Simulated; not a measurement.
The end point of a relaxation of Na2CrF4. Space group P2₁/c (No. 14). All values below come from r2SCAN (plane waves to 500 eV, PAW, scalar-relativistic).

```cif
data_Cr2F8Na4
_chemical_formula_sum 'Na4 Cr2 F8'
_space_group_name_H-M_alt 'P21/c'
_space_group_IT_number 14
_space_group_name_Hall '-P 2ybc'
_cell_length_a 3.36403
_cell_length_b 9.33589
_cell_length_c 5.64420
_cell_angle_alpha 90.000
_cell_angle_beta 93.012
_cell_angle_gamma 90.000
loop_
_atom_site_label
_atom_site_type_symbol
_atom_site_symmetry_multiplicity
_atom_site_Wyckoff_symbol
_atom_site_fract_x
_atom_site_fract_y
_atom_site_fract_z
_atom_site_occupancy
Na1 Na 4 e 0.48576 0.31775 0.07929 1
Cr1 Cr 2 a 0.00000 0.00000 0.00000 1
F1 F 4 e 0.00848 0.80457 0.13118 1
F2 F 4 e 0.42659 0.04910 0.24165 1
```

```yaml
volume_per_atom: 12.64 Å³
density: 3.26 g/cm³
band_gap: 1.97 eV, indirect (valence top at Y2, conduction bottom at Γ); its edges lie in opposite spin channels (no spin-orbit coupling)
magnetic_moment: net 0.57 μB/atom, ferromagnetic
shortest_distances: Cr–F 1.97 Å; F–Na 2.28 Å; F–F 2.74 Å; Na–Na 3.09 Å
k-mesh: 8×3×5
```

Spin state reached: ferromagnetic (net 0.57 μB/atom), from parallel starting moments; other spin orders were not run from this start. The d or f electrons are treated with no Hubbard U.

The run could not lose the symmetry of its start.
